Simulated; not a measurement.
ZnGaNO in space group P3m1 (No. 156; Pearson symbol hP8) under volume change, r²SCAN in a plane-wave PAW code, shape and atoms relaxed at each volume.

```
V (Å³/atom)  E − E(relaxed) (meV/atom)  P (GPa)  gap on the k-mesh (eV)
-----------  -------------------------  -------  ----------------------
10.163                            59.3    20.62                    0.59
10.498                            24.8    12.58                    0.47
10.833                             5.9     5.77                    0.34
11.168                             0.0     0.00                    0.21
11.503                             5.2    -4.87                    0.07
11.839                            19.8    -8.89                    0.00
12.174                            42.0   -12.18                    0.00
```

What does a third-order Birch–Murnaghan fit give for V₀, B₀ and B′?

V₀ = 11.17 Å³/atom, B₀ = 175 GPa, B′ = 4.8.

The start of the workflow was typed in or built on a structure type; the Crystallography Open Database copy checked does not list it. Its standing as an ambient phase is unchecked. The cell was relaxed with r²SCAN under the symmetry of its start; its stability against distortions is not shown here. Scalar-relativistic: spin–orbit coupling is off unless named, which matters more the heavier the elements.

Potentials: the earlier of the program's two PAW sets. The files were generated under PBE; for other functionals the program regenerates the frozen cores, and for LDA and PBEsol the local potential too.
